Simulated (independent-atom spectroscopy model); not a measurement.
Neutron scattering length density of BaHo₂S₄

Material: BaHo₂S₄, density 5.527 g/cm³ (from a DFT-relaxed cell). Calculated from tabulated bound coherent scattering lengths (real part) and cross sections, with absorption scaled as 1/v; nuclear scattering only. The tabulated length and coherent cross section of Ho come from different measurements.

Wavelength 1 Å.

- Scattering length density: 1.86 × 10⁻⁶ Å⁻²
- Critical q: 0.00968 Å⁻¹
- Absorption coefficient: 0.412 cm⁻¹
- Incoherent coefficient: 0.00502 cm⁻¹
- N × coherent cross section (no crystal structure): 0.131 cm⁻¹
- 1/e length, absorption and incoherent: 24.0 mm
- X-ray scattering length density at Cu Kα (rₑNΣf₁, Henke): 35.1 × 10⁻⁶ Å⁻²
